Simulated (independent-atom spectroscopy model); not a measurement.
# X-ray fluorescence of Mg₂ZnSb₂

Material: Mg₂ZnSb₂, density 4.792 g/cm³ (from a DFT-relaxed cell). Calculated with the Sherman equation for a thick sample under monochromatic light: primary fluorescence only, ideal detector. Only a fixed set of main lines is modelled (Kα, Kβ; from Sc Lℓ, Lη, Lα, Lβ1-4,6,15, Lγ1-3; from Gd Mα and Mβ, which are rough), and Siegbahn partners within 80 eV are merged at their weighted mean. Lines under 1 keV or 0.3 % are left out.

Conditions: 30 keV photons, incidence 45°, take-off 45° from the surface.

```tsv
energy (keV)	assignment	relative intensity	depth (μm)
3.604	Sb Lα1,2	5.8	3.4
3.844	Sb Lβ1	3.4	4.0
3.915	Sb Lβ3,4	3.8	4.2
4.101	Sb Lβ2,15	1.0	4.7
4.600	Sb Lγ2,3	0.38	2.0
8.631	Zn Kα1,2	100.0	8.8
9.572	Zn Kβ1,3	17.8	11
```

The depth is the 1/e sampling depth of each line in this geometry.

No peak is listed for Mg: its lines are not excited, lie outside the range or fall under the cut.
